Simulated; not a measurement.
# The Na–Te–H system

Computed with an electronic-structure code, DFT PBE, scalar-relativistic, plane waves, PAW. All cells share a 420 eV cutoff and Γ-centred k meshes spaced at most about 0.3 Å⁻¹ (about 0.25 or finer for metals, 2π included). No spin polarisation.

Energies over the elements count from the elements' standard structures at the same level (H₂ as a molecule), with no fitted energy shifts.

All energies are static (0 K, no zero-point motion). For metals, differences of a few meV/atom aren't resolved. No dispersion correction is applied, so the spacing and binding between layers, chains or molecules are poorly described (NaH2 P-6m2, NaH3 C2/c). Spin–orbit coupling, which can matter for Te, is left out. Kohn–Sham gaps at this level usually fall short of measured ones. The missing spin–orbit coupling can work the other way here. In NaTe Immm, NaTe2 P6/mmm an odd number of electrons in the primitive cell allows no gap without spin; a larger cell or a magnetic state could open one. The reference form of Te is held partly by dispersion forces, which this level lacks. With hydrogen, zero-point motion can shift formation energies by some tens of meV/atom.

Database cells and invented structures were relaxed alike (other known phases may be missing); the table has the lowest at each composition (cells that fell apart into unbonded atoms are left out). Materials Project cells can be hypothetical. The lowest database cell of Na (-0.001) lies slightly below the reference, and the hull starts from that value.

```
  phase  lowest structure                                                                   reached from  V (Å³/atom)  ΔE_f (eV/atom)  above hull (eV/atom)  gap on mesh (eV)
  Na2Te   Fm-3m (No. 225)                                                     a cell as deposited in COD         32.8          -0.940                 0.000              2.03
   NaTe     Immm (No. 71)                                          CuTe type (Pmmn), changed on relaxing         29.5          -0.617                 0.103              0.00
  NaTe2  P6/mmm (No. 191)                                                             TbB2 type (P6/mmm)         30.4          -0.222                 0.277              0.00
  NaTe3   P-3c1 (No. 165)                                                       a Materials Project cell         33.5          -0.389                 0.000              0.70
   Na4H   Pm-3m (No. 221)                                                                    random cell         27.2           0.044                 0.123              0.00
   Na2H     P4mm (No. 99)                             a relaxed cell, shaken at random and relaxed again         22.7          -0.007                 0.124              0.00
  Na3H2   P-4m2 (No. 115)                          ordered vacancies on the cation sites of antifluorite         29.4           0.045                 0.202              0.00
    NaH   Fm-3m (No. 225)                                                     a cell as deposited in COD         14.1          -0.196                 0.000              3.76
  Na2H3  P4/mmm (No. 123)  ordered vacancies on the anion sites of rhenium trioxide, changed on relaxing         17.8           0.405                 0.562              0.00
   NaH2   P-6m2 (No. 187)                                                             MgIn2 type (P-6m2)         18.5           0.169                 0.300              1.51
   NaH3     C2/c (No. 15)  perovskite family, tilts a-a-a-, polar shift along [011], changed on relaxing         15.5          -0.043                 0.055              3.00
   NaH6   Pm-3m (No. 221)                                                              SmB6 type (Pm-3m)          9.4           0.209                 0.265              0.00
   NaH8  I4/mmm (No. 139)                                                            ZrPt8 type (I4/mmm)          7.8           0.568                 0.611              0.00
 Na3TeH   Pm-3m (No. 221)                                            antiperovskite family, tilts a0a0a0         21.6          -0.643                 0.000              2.63
Na2Te2H       P-1 (No. 2)                             a relaxed cell, shaken at random and relaxed again         27.1          -0.484                 0.092              1.21
```

On the hull of the phases computed: Na2Te, NaTe3, NaH, Na3TeH. The deepest is Na2Te at -0.940 eV/atom. Within 10 meV/atom of the hull, too near to call: Na3TeH. Invented structures that reach it: Na3TeH.

NaH3 in this cell would release 55 meV/atom by parting into 50.0 % H₂ gas + 50.0 % NaH (shares of atoms). Na2Te2H in this cell would release 92 meV/atom by parting into 20.0 % H₂ gas + 48.0 % Na2Te + 32.0 % NaTe3 (shares of atoms). NaTe in this cell would release 103 meV/atom by parting into 60.0 % Na2Te + 40.0 % NaTe3 (shares of atoms).

The invented Na3TeH lies 0 meV/atom under the other phases. Space group Pm-3m (No. 221), cubic, a = 4.760 Å. Na has 2 H at 2.38 Å, 4 Te at 3.37 Å and 8 Na at 3.37 Å; Te is surrounded by 12 Na at 3.37 Å; H is surrounded by 6 Na at 2.38 Å.

```cif
data_structure
_symmetry_space_group_name_H-M 'P 1'
_symmetry_Int_Tables_number 1
_cell_length_a 4.7600
_cell_length_b 4.7600
_cell_length_c 4.7600
_cell_angle_alpha 90.000
_cell_angle_beta 90.000
_cell_angle_gamma 90.000
_cell_volume 107.85
loop_
_atom_site_label
_atom_site_type_symbol
_atom_site_fract_x
_atom_site_fract_y
_atom_site_fract_z
_atom_site_occupancy
Na1 Na 0.50000 0.00000 0.00000 1
Na2 Na 0.00000 0.50000 0.00000 1
Na3 Na 0.00000 0.00000 0.50000 1
Te1 Te 0.50000 0.50000 0.50000 1
H1 H 0.00000 0.00000 0.00000 1
```

Some candidate types were left out of the draw beforehand, so a known form may be missing.
